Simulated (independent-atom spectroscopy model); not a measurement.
## Data sheet for BaEr₂O₄ from an independent-atom model

Density 8.363 g/cm³ (from a DFT-relaxed cell); formula mass 536 g/mol; mass fractions Ba 25.6 %, Er 62.4 %, O 11.9 %.

**Electron-excited X-ray lines.** Calculated thin-foil intensities (RBEB ionisation, xraylib yields and rates) for an ideal detector. Only a fixed set of main lines is modelled (Kα, Kβ; from Sc Lℓ, Lη, Lα, Lβ1-4,6,15, Lγ1-3; from Gd Mα and Mβ, which are rough), and Siegbahn partners within 80 eV are merged at their weighted mean. Lines under 0.5 % are left out.

Conditions: 80 keV beam, spectrum up to 20 keV.

| energy (keV) | assignment | relative intensity |
| --- | --- | --- |
| 0.525 | O Kα1,2 | 91.0 |
| 1.405 | Er Mα1,2 | 100.0 |
| 1.449 | Er Mβ | 34.2 |
| 3.954 | Ba Lℓ | 1.4 |
| 4.465 | Ba Lα1,2 | 35.3 |
| 4.827 | Ba Lβ1 | 15.6 |
| 4.897 | Ba Lβ3,4 | 6.1 |
| 5.157 | Ba Lβ2,15 | 5.6 |
| 5.531 | Ba Lγ1 | 2.5 |
| 5.804 | Ba Lγ2,3 | 1.4 |
| 6.151 | Er Lℓ | 3.0 |
| 6.944 | Er Lα1,2 | 68.7 |
| 7.058 | Er Lη | 0.79 |
| 7.745 | Er Lβ4 | 5.6 |
| 7.811 | Er Lβ1 | 29.5 |
| 7.909 | Er Lβ6 | 0.70 |
| 7.939 | Er Lβ3 | 7.6 |
| 8.189 | Er Lβ2,15 | 11.7 |
| 9.088 | Er Lγ1 | 5.2 |
| 9.412 | Er Lγ2,3 | 3.2 |

**X-ray fluorescence.** Calculated with the Sherman equation for a thick sample under monochromatic light: primary fluorescence only, ideal detector. Only a fixed set of main lines is modelled (Kα, Kβ; from Sc Lℓ, Lη, Lα, Lβ1-4,6,15, Lγ1-3; from Gd Mα and Mβ, which are rough), and Siegbahn partners within 80 eV are merged at their weighted mean. Lines under 1 keV or 0.3 % are left out.

Conditions: 30 keV photons, incidence 60°, take-off 40° from the surface.

```
energy (keV)  assignment  relative intensity  depth (μm)
       1.405    Er Mα1,2                 1.4        0.31
       1.449       Er Mβ                0.32        0.19
       4.465    Ba Lα1,2                 6.0         1.7
       4.827      Ba Lβ1                 4.5         2.0
       4.897    Ba Lβ3,4                 3.8         2.1
       5.157   Ba Lβ2,15                 1.4         2.4
       5.531      Ba Lγ1                0.76         2.1
       5.804    Ba Lγ2,3                0.86         2.1
       6.151       Er Lℓ                 3.2         2.3
       6.944    Er Lα1,2               100.0         3.0
       7.058       Er Lη                 1.8         3.2
       7.745      Er Lβ4                23.7         4.0
       7.811      Er Lβ1                86.8         4.0
       7.909      Er Lβ6                 1.4         4.2
       7.939      Er Lβ3                34.3         4.2
       8.189   Er Lβ2,15                25.3         4.5
       9.088      Er Lγ1                12.7         3.3
       9.412    Er Lγ2,3                10.1         2.9
```

The depth is the 1/e sampling depth of each line in this geometry.

**X-ray optical constants.** With n = 1 − δ + iβ, δ and β are computed by summing Henke factors over the formula unit; they are rough near edges. The attenuation length counts photoabsorption alone, and no critical angle is given where β exceeds 0.3 δ.

```csv
hν (eV),δ,β,attenuation length (μm),critical angle (°)
58.7,9.087e-02,6.645e-02,0.0253,–
63.5,7.784e-02,5.518e-02,0.0282,–
277,7.885e-03,3.956e-03,0.0900,–
676.8,1.726e-03,7.323e-04,0.199,–
929.7,1.023e-03,4.720e-04,0.225,–
1253.6,5.690e-04,2.041e-04,0.386,–
9500,1.497e-05,2.197e-06,4.73,0.314
12398.4,9.330e-06,9.357e-07,8.50,0.248
22162.9,2.943e-06,1.102e-07,40.4,0.139
```

The total electron density is 2.11 per Å³.
